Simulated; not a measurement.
SiO$_{2}$:
```cif
data_O8Si4
_chemical_formula_sum 'Si4 O8'
_space_group_name_H-M_alt 'P43212'
_space_group_IT_number 96
_space_group_name_Hall 'P 4nw 2abw'
_cell_length_a 5.03055
_cell_length_b 5.03055
_cell_length_c 7.01403
_cell_angle_alpha 90.000
_cell_angle_beta 90.000
_cell_angle_gamma 90.000
loop_
_atom_site_label
_atom_site_type_symbol
_atom_site_symmetry_multiplicity
_atom_site_Wyckoff_symbol
_atom_site_fract_x
_atom_site_fract_y
_atom_site_fract_z
_atom_site_occupancy
Si1 Si 4 a 0.20231 0.20231 0.00000 1
O1 O 8 b 0.39887 0.26026 0.17794 1
```

Relaxed with PBEsol.

**Question.** Decompose the optical modes at the zone centre into irreducible representations, and say which are infrared and Raman allowed.

**Answer.** Point group 422: Γ_opt = 4A1 + 4A2 + 5B1 + 4B2 + 8E. Infrared: A2, E. Raman: A1, B1, B2, E.

**Question.** Assign frequencies (DFPT, PBEsol in a plane-wave PAW code; without the LO–TO term).

**Answer.** B1 37, B1 110, E 137, A1 213, E 255, B2 269, A2 279, A1 344, B1 358, E 361, A1 391, B2 414, E 440, A2 463, E 593, B1 762, B2 764, A2 765, E 770, A1 1058, E 1061, B1 1062, A2 1064, B2 1110, E 1177 cm⁻¹.

Subscripts of B labels follow the axes of the standard setting.

Space group P4_32_12. The first step of the workflow began from a Materials Project structure, measured or hypothetical; the Crystallography Open Database files this formula in space group No. 96, but the cells were not matched. It is not the phase usual at ambient conditions (space group No. 92, 152, 154). The cell was relaxed with PBEsol under the symmetry of its start; its stability against distortions is not shown here.

Potentials: the later of the program's two PAW sets.
